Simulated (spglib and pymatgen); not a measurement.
Space group P6/mmm (No. 191); a = b = 3.1111 Å, c = 3.3452 Å, α = β = 90.00°, γ = 120.00°

```
atom  site  symmetry       x       y       z
----  ----  --------  ------  ------  ------
Nb      1a     6/mmm  0.0000  0.0000  0.0000
B       2d      -6m2  0.3333  0.6667  0.5000
```

Problem. What layers does a cut along (001) meet, and what is the surface unit cell?

Solution. Surface mesh 3.111 Å × 3.111 Å, angle 120.0°, area 8.38 Å². The stacking repeats (up to a lateral shift) every 3.345 Å. Layers (atoms within 0.1 Å grouped), per mesh:

```
layer  height (Å)  atoms  gap to next (Å)
-----  ----------  -----  ---------------
1            0.00     B2             1.67
2            1.67     Nb             1.67
```

Structure: Materials Project mp-450, relaxed with DFT. Worked out with spglib and pymatgen to 0.01 Å.
